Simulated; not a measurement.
**Is this Mg₅CdS₆ stable against decomposition?**

All numbers below come from an electronic-structure code, DFT PBE, scalar-relativistic, plane waves, PAW. Settings: cutoff 420 eV, Γ-centred meshes spaced at most about 0.3 Å⁻¹ (2π included), Gaussian smearing. No spin polarisation.

The zero of energy is the elements' standard structures at the same level; no fitted shifts are applied.

Temperature and zero-point effects are left out. The reference form of S is held partly by dispersion forces, which this level lacks.

The competitors are the elements and 16 reference phases of this chemical system (from databases or known types, among them Cd2S, CdS, CdS2, Mg15Cd, Mg2Cd, Mg3Cd, Mg5Cd, Mg7Cd), relaxed at the same level; other known phases may be missing.

The candidate was reached from: Mg and Cd ordered on rock salt sites.

```
CELL_PARAMETERS angstrom
3.73002 0.00000 0.00000
-1.86501 3.23029 0.00000
0.00000 0.00000 18.30973
ATOMIC_POSITIONS crystal
Mg 0.33333 0.66667 0.83589
Mg 0.00000 0.00000 0.00000
Mg 0.66667 0.33333 0.16411
Mg 0.33333 0.66667 0.32835
Mg 0.66667 0.33333 0.67165
Cd 0.00000 0.00000 0.50000
S 0.66667 0.33333 0.91796
S 0.33333 0.66667 0.08204
S 0.00000 0.00000 0.24616
S 0.66667 0.33333 0.40954
S 0.33333 0.66667 0.59046
S 0.00000 0.00000 0.75384
```

The lowest competing mixture at this composition:

```csv
phase,space group,source,share of atoms,ΔE_f (eV/atom)
CdS,P6_3mc (No. 186),COD,0.1667,-0.660
MgS,Fm-3m (No. 225),textbook type,0.8333,-1.444
```

**Question.** What are the hull's energy here, the candidate's formation energy and its margin?

**Answer.** The hull lies at -1.313 eV/atom, the weighted sum of the last column. The candidate has -1.281 eV/atom, which is 32 meV/atom above it. The candidate matches no cell in the subsets of the Crystallography Open Database and the Materials Project at hand. That margin is within the range where metastable phases are often made. Checks: no imaginary mode on a 2×2×1 q mesh.
